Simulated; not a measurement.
Does this entry for SrPH3O4 lie near equilibrium?

The cell is an entry of the Crystallography Open Database (COD), taken as it stands.

Space group P2_1/c (No. 14); a = 7.5906, b = 7.0502, c = 8.2156 Å, β = 108.46°.

| site | Wyckoff | site symmetry | x | y | z |
| --- | --- | --- | --- | --- | --- |
| Sr | 4e | 1 | 0.6254 | 0.8572 | 0.8446 |
| H5 | 4e | 1 | 0.9680 | 0.8820 | 0.1900 |
| H9 | 4e | 1 | 0.8350 | 0.9690 | 0.1980 |
| H13 | 4e | 1 | 0.1190 | 0.7690 | 0.5050 |
| P | 4e | 1 | 0.2745 | 0.8461 | 0.4935 |
| O21 | 4e | 1 | 0.3224 | 0.0032 | 0.6288 |
| O25 | 4e | 1 | 0.2328 | 0.9172 | 0.3108 |
| O29 | 4e | 1 | 0.4275 | 0.6951 | 0.5429 |
| O33 | 4e | 1 | 0.8558 | 0.8784 | 0.1498 |

One atom of each set is listed.

Level of theory: DFT, PBE, plane waves and PAW, scalar-relativistic, 420 eV cutoff, Γ-centred 4×4×3 k-points, Fermi–Dirac smearing 0.02 eV.

(1) Do the atoms and the cell lie near the calculated equilibrium?

Results:

(1) No. The largest force is 18 eV/Å, on atom 36 (O: 2 H at 0.79–0.81 Å, angle 97°; also 2 Sr at 2.57–3.19 Å), and the pressure is 17.8 GPa, with principal stresses up to 26 GPa in size. Bonds to hydrogen as short as 0.79 Å are the usual result of locating hydrogen with X-rays, and they can account for much of this: hydrogen has to be relaxed before the gradients can be taken for those of the compound.

Run time: the run behind this (36 atoms in its input) needed 69 s of wall time on one thread of Intel Xeon 6975P-C (Granite Rapids), with a peak memory of 1.2 GiB. Command: `dft run input.yaml --threads 1 --pin off --max-ram 3072MiB --backend cpu --events-out ev --progress --plain --runs-dir out`. The host was shared, and the program was a development build.
